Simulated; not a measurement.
This cell of MgO (wurtzite) is off equilibrium:

```xyz
4
Lattice="3.4093 0.0000 0.0000 -1.7047 2.9526 0.0000 0.0000 0.0000 5.1829" Properties=species:S:1:pos:R:3 pbc="T T T"
Mg     0.0000     1.9684     0.0271
Mg     1.7047     0.9842     2.6185
O      0.0000     1.9684     2.0699
O      1.7047     0.9842     4.6614
```

These are PBEsol (plane waves to 420 eV, PAW, scalar-relativistic) values and carry that method's errors. k mesh 11×11×7 (Γ-centred), Fermi-Dirac smearing 0.05 eV. E stands for the smeared free energy. Compression counts positive. MgO was relaxed with its symmetry unable to fall. This structure of MgO comes from the Materials Project and wasn't matched to a measured cell, so whether it has been observed is unchecked; the measured ambient cells at hand have space group No. 225.

**Question.** Give the stress tensor in GPa and the pressure.

**Answer.** 
```
  -10.2      0.0      0.0
    0.0    -10.2      0.0
    0.0      0.0     -7.9
```
The pressure, a third of the trace, is -9.4 GPa.

**Question.** It is the relaxed cell scaled evenly to V/V₀ = 1.100, atoms relaxed where free. What is its energy relative to the relaxed cell?

**Answer.** 37.7 meV/atom.

(Under strain, the slope of the energy per volume gives the stress and its curvature an elastic modulus.)
